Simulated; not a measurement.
RaSe (CsCl-type structure)

The computed numbers are results of HSE06, scalar-relativistic (no spin polarisation) in a plane-wave PAW code at 600 eV, Γ-centred 4×4×4 mesh, 0.05 eV Gaussian smearing; PAW files: the program's generated set soft_2.

```yaml
crystal:
  lattice:
    - [4.07039, 0.00000, 0.00000]
    - [0.00000, 4.07039, 0.00000]
    - [0.00000, 0.00000, 4.07039]
  atoms:
    - { symbol: Ra, position: [0.00000, 0.00000, 0.00000] }
    - { symbol: Se, position: [0.50000, 0.50000, 0.50000] }
```

This is a trial structure: the heavier alkaline earths' oxides and chalcogenides take the rock-salt structure.

The volume is at zero pressure for this level.

Path: Γ–X–M–Γ–R–X | R–M, with Γ = (0.000, 0.000, 0.000), X = (0.000, 0.500, 0.000), M = (0.500, 0.500, 0.000), R = (0.500, 0.500, 0.500) in reciprocal vectors of the calculation's cell.

Problem. Is it a metal or an insulator, and if it has a gap, where are the band edges on this path?

Solution. An insulator with a gap of 2.49 eV on the path, the valence band topping at M and the conduction band bottoming at Γ; the smallest direct gap is 2.53 eV.

Levels between -5 and 3 eV from the Fermi level at the path's named points:
| point | below E_F (eV) | above E_F (eV) |
| --- | --- | --- |
| Γ | -1.29 -1.29 -1.29 | 1.25 1.25 2.01 |
| X | -4.41 -1.85 -1.85 | 2.39 |
| M | -2.57 -2.57 -1.25 | 1.51 2.94 |
| R | -3.98 -3.98 -3.98 |  |

Formal charges Ra²⁺, Se²⁻ balance and leave closed shells on every ion, so a band insulator is expected, and the gap is 2.49 eV.

Spin–orbit coupling, which matters for such heavy elements, is left out.

Timing: a run of the HSE06 single point behind this (2 atoms in its input) needed 5.7 min (wall time) on 4 threads of Intel Xeon Platinum 8488C (Sapphire Rapids), with a peak memory of 5.4 GiB. Launch command: `dft run input.yaml --threads 4 --pin off --max-ram 6144MiB --backend cpu --events-out ev --progress --plain --runs-dir out`. The host was shared, and the program was a development build.
